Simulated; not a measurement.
Consider the following.

SrVO$_{3}$:
```cif
data_O3SrV
_chemical_formula_sum 'Sr1 V1 O3'
_space_group_name_H-M_alt 'P 1'
_space_group_IT_number 1
_cell_length_a 3.84058
_cell_length_b 3.84058
_cell_length_c 3.84058
_cell_angle_alpha 90.000
_cell_angle_beta 90.000
_cell_angle_gamma 90.000
loop_
_space_group_symop_operation_xyz
  'x, y, z'
loop_
_atom_site_label
_atom_site_type_symbol
_atom_site_fract_x
_atom_site_fract_y
_atom_site_fract_z
_atom_site_occupancy
Sr1 Sr 0.00000 0.00000 0.00000 1
V1 V 0.50000 0.50000 0.50000 1
O1 O 0.00000 0.50000 0.50000 1
O2 O 0.50000 0.50000 0.00000 1
O3 O 0.50000 0.00000 0.50000 1
```
The run is spin-polarised.

This is the r²SCAN-relaxed structure.

Problem. All from r²SCAN (plane waves, PAW), unless another level is named. Predict the Bader charges.

Solution. Sr +1.63, V +2.18, O -1.27 e.

Space group Pm-3m (cubic perovskite). The r²SCAN relaxation kept the symmetry of its start. Spin order of the final state: ferromagnetic, chosen from 3 collinear starts compared on coarse meshes (ties went to the first, and starts can fall back to one state), not a proven ground state. Other orbital occupations within this spin state were not tried. No Hubbard U is applied.

Potentials: the later of the program's two PAW sets.
